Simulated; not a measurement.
BeSe:
```
BeSe
1.0
    0.00000     2.56430     2.56430
    2.56430     0.00000     2.56430
    2.56430     2.56430     0.00000
Be Se
1 1
Direct
  0.00000   0.00000   0.00000
  0.75000   0.75000   0.75000
```

Cartesian axes are those of the cell as given.

Q: Give the proper piezoelectric stress tensor with relaxed ions from plane-wave PAW PBEsol.

A: In C/m², rows x, y, z, Voigt columns; mesh uncertainty up to 0.00.
```
0.00  0.00  0.00  0.20  0.00  0.00
0.00  0.00  0.00  0.00  0.20  0.00
0.00  0.00  0.00  0.00  0.00  0.20
```

The elastic tensor of the same run (GPa):

```csv
,1,2,3,4,5,6
1,131,53.7,53.7,0.0,0.0,0.0
2,53.7,131,53.7,0.0,0.0,0.0
3,53.7,53.7,131,0.0,0.0,0.0
4,0.0,0.0,0.0,67.2,0.0,0.0
5,0.0,0.0,0.0,0.0,67.2,0.0
6,0.0,0.0,0.0,0.0,0.0,67.2
```

Q: Convert to strain constants d = e·S.

A: In pC/N:
```
0.0  0.0  0.0  2.9  0.0  0.0
0.0  0.0  0.0  0.0  2.9  0.0
0.0  0.0  0.0  0.0  0.0  2.9
```

Space group F-43m (zinc blende). The cell was relaxed with PBEsol under the symmetry of its start. Signs of piezoelectric constants follow the polarity of the cell as given.

Potentials: the earlier of the program's two PAW sets. The files were generated under PBE; for other functionals the program regenerates the frozen cores, and for LDA and PBEsol the local potential too.
